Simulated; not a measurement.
PtC (zinc blende, space group No. 216), DFT-PBEsol with PAW potentials, all energies at zero smearing, with the estimated change up to a 700 eV cutoff added, with one set of potentials and settings (totals compare only within such a set). Cell of 2 atoms (1 Pt, 1 C): -12630.324 eV.

```tsv
element	reference phase	E (eV/atom)
Pt	Fm-3m, 1 atoms in the cell	-12385.3838
C	P6_3/mmc, 4 atoms in the cell	-246.6953
```

Formation energy per atom, worked out: (-12630.324 − 1×(-12385.3838) − 1×(-246.6953))/2 = 0.878 eV/atom (85 kJ per mol of atoms), at 0 K, without zero-point energy or fitted corrections.

Space group F-43m (zinc blende). The start of the workflow was typed in or built on a structure type; neither database checked (COD, Materials Project) lists it. Its standing as an ambient phase is unchecked. Symmetry was held in the PBEsol relaxation; whether a distortion lowers the energy is not shown. The run is not spin-polarised. Its formation energy is positive at this level, so this phase is unstable against the elements at 0 K and at best metastable. The references are the lowest solids computed at this level, not always the standard phases. Spin–orbit coupling is left out wherever it is not named.

Potentials: the earlier of the program's two PAW sets. The files were generated under PBE; for other functionals the program regenerates the frozen cores, and for LDA and PBEsol the local potential too.
